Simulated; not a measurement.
AlCu in space group C2/m (No. 12; Pearson symbol mS20) at seven volumes, the unnamed program at the PBEsol level (PAW), shape and atoms relaxed at each. One row is withheld.

| V (Å³/atom) | P (GPa) |
|---|---|
| 12.383 | 14.59 |
| 12.791 | 8.92 |
| 13.199 | 4.11 |
| 13.608 | 0.00 |
| 14.016 | ? |
| 14.424 | -6.34 |
| 14.832 | -8.81 |

Fit the shown pressures and predict the withheld one.

Third-order Birch–Murnaghan: P = (3/2)B₀(x^(7/2) − x^(5/2))[1 + (3/4)(B′ − 4)(x − 1)] with x = (V₀/V)^(2/3). Least squares on the six rows gives V₀ = 13.610 Å³/atom, B₀ = 124.6 GPa, B′ = 4.54. At V = 14.016, x = 0.9806 and P = -3.43 GPa. The run itself gave -3.43 GPa.

The workflow started from a Materials Project entry (that database holds measured and hypothetical structures alike); the Crystallography Open Database files this formula in space group No. 12, but the cells were not matched. Whether it is the stable phase at ambient conditions was not checked. The cell keeps a stress of up to 0.2 GPa. The cells are C2/m only within a small tolerance: the runs treated them as triclinic, P-1. Stability against distortions is not shown here. No spin polarisation was allowed.

Potentials: the earlier of the program's two PAW sets. The files were generated under PBE; for other functionals the program regenerates the frozen cores, and for LDA and PBEsol the local potential too.
